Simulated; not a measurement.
According to LDA in a plane-wave PAW code, Ga2Pt in the fluorite or antifluorite type structure (Fm-3m) relaxes to a = 5.868 Å. Pt has 8 nearest neighbours from 2.54 Å (cubic). Its formation energy from the elements is -0.59 eV/atom, with no fitted shifts.

Electronic character: metallic (no gap).

The bulk modulus is 140 GPa. The relaxed-ion elastic constants in GPa are C11 = 162, C12 = 131, C44 = 30.4. The elastic constants imply a Debye temperature near 191 K. The highest mode at Γ lies at 175 cm^-1.

The first step of the workflow began from a Materials Project structure, measured or hypothetical; the Crystallography Open Database files this formula in space group No. 225, but the cells were not matched. Its standing as an ambient phase is unchecked. The cell was relaxed with LDA under the symmetry of its start; of distortions, only those at the zone centre were tested. The run is not spin-polarised. As this level gives no gap, shear constants depend on the k-mesh and smearing (Fermi–Dirac, 0.1 eV here). As this level gives no gap, phonon frequencies hold no LO–TO term and depend on the k-mesh and smearing (Fermi–Dirac, 0.1 eV here). The references are the lowest solids computed at this level, not always the standard phases. Scalar-relativistic: spin–orbit coupling is off unless named, which matters more the heavier the elements.

Potentials: the later of the program's two PAW sets.
